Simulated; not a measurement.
With DFT-PBE with PAW potentials, Li₂NiO₂ in the trigonal phase (P-3m1; Li on 2d, Ni on 1b, O on 2d) relaxes to a = 3.136 Å, c = 5.030 Å. Li has 4 nearest neighbours from 1.91 Å (tetrahedral); Ni has 6 nearest neighbours from 2.16 Å (octahedral). Against the elements it lies at -1.34 eV/atom, with no fitted shifts.

It is gapped at this level: 1.36 eV (smallest direct gap 1.36 eV). The magnetic state found is ferromagnetic. The net moment is 0.40 μB per atom.

The bulk modulus is 1070 kbar.

The workflow started from a Materials Project entry (that database holds measured and hypothetical structures alike); the Crystallography Open Database copy checked does not list it. COD files the formula under space group No. 71. Its standing as an ambient phase is unchecked. Symmetry was held in the PBE relaxation; whether a distortion lowers the energy is not shown. Spin order of the final state: ferromagnetic, chosen from 5 collinear starts compared on coarse meshes (ties went to the first, and starts can fall back to one state), not a proven ground state. No Hubbard U is applied. The references are the lowest solids computed at this level, not always the standard phases (solids in place of the gases).

Potentials: the later of the program's two PAW sets.
